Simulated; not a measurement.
LaGa$_{2}$ in space group P6/mmm (No. 191; La on 1a, Ga on 2d), DFT-PBE with PAW potentials, all energies at zero smearing, with the estimated change up to a 700 eV cutoff added, with one set of potentials and settings (totals compare only within such a set). Cell of 3 atoms (1 La, 2 Ga): -13818.244 eV.

| element | reference phase | E (eV/atom) |
|---|---|---|
| La | P6_3/mmc, 4 atoms in the cell | -6250.0953 |
| Ga | Cmce, 4 atoms in the cell | -3783.0209 |

Formation energy per atom, worked out: (-13818.244 − 1×(-6250.0953) − 2×(-3783.0209))/3 = -0.702 eV/atom (-68 kJ per mol of atoms), at 0 K, without zero-point energy or fitted corrections.

The first step of the workflow began from a Materials Project structure, measured or hypothetical; the Crystallography Open Database files this formula in space group No. 191, but the cells were not matched. Whether it is the stable phase at ambient conditions was not checked. The cell was relaxed with PBE under the symmetry of its start; of distortions, only those at the zone centre were tested. The references are the lowest solids computed at this level, not always the standard phases. Scalar-relativistic: spin–orbit coupling is off unless named, which matters more the heavier the elements.

Potentials: the later of the program's two PAW sets.
